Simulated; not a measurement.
**Computed properties of Mn3IrN**

Mn3IrN:
Space group Pm-3m (No. 221); a = b = c = 3.7124 Å, α = β = γ = 90.00°

```
atom  site  symmetry       x       y       z
----  ----  --------  ------  ------  ------
Ir      1a      m-3m  0.0000  0.0000  0.0000
Mn      3c    4/mm.m  0.0000  0.5000  0.5000
N       1b      m-3m  0.5000  0.5000  0.5000
```

Space group Pm-3m (No. 221), anti-perovskite; conventional cell a = 3.7124 Å, b = 3.7124 Å, c = 3.7124 Å, α = 90.00°, β = 90.00°, γ = 90.00°.

Method: plane-wave PAW PBEsol. Geometry: relaxed at this level of theory. Other levels are named where they apply.

### Cell and energy

| Item | Value |
|---|---|
| Volume per atom | 10.23 Å³ |
| Density | 12.04 g/cm³ |
| Formation energy from the elements (no fitted shifts) | -221 meV/atom |

### Electronic structure

| Property | Value |
|---|---|
| Electronic character | metallic (no gap) |
| Density of states at the Fermi level | 1.3 states/eV per atom (mean over ±0.08 eV) |
| Gap with spin–orbit coupling | none (metallic) |

### Magnetism

| Quantity | Value |
|---|---|
| Magnetic order | non-magnetic (starting moments vanished) |

### Mechanics

| Item | Result |
|---|---|
| Bulk modulus (Birch–Murnaghan fit) | 339 GPa |
| Pressure derivative B′ | 4.6 |
| Elastic constants (relaxed ions, GPa) | C11 = 642, C12 = 187, C44 = 177 |
| Mechanical stability | stable (all eigenvalues of C positive) |
| Hill bulk and shear moduli | 339 and 196 GPa |
| Young's modulus | 493 GPa |
| Poisson's ratio | 0.26 |
| Debye temperature from the elastic constants | 615 K |

### Phonons

| Quantity | Value |
|---|---|
| Highest zone-centre frequency | 17.32 THz |
| Zone-centre stability | unstable, softest mode 96i cm⁻¹ |

The workflow started from an entry of the Crystallography Open Database (COD). Its standing as an ambient phase is unchecked. The cell was relaxed with PBEsol under the symmetry of its start. The workflow began spin-polarised and lost its moments. As this level gives no gap, shear constants depend on the k-mesh and smearing (Fermi–Dirac, 0.1 eV here). As this level gives no gap, phonon frequencies hold no LO–TO term and depend on the k-mesh and smearing (Fermi–Dirac, 0.1 eV here). On the denser mesh and wider smearing of the elastic run this cell carries a stress of 0.5 GPa. The references are the lowest solids computed at this level, not always the standard phases (solids in place of the gases). Spin–orbit coupling is left out wherever it is not named.

Potentials: the later of the program's two PAW sets.
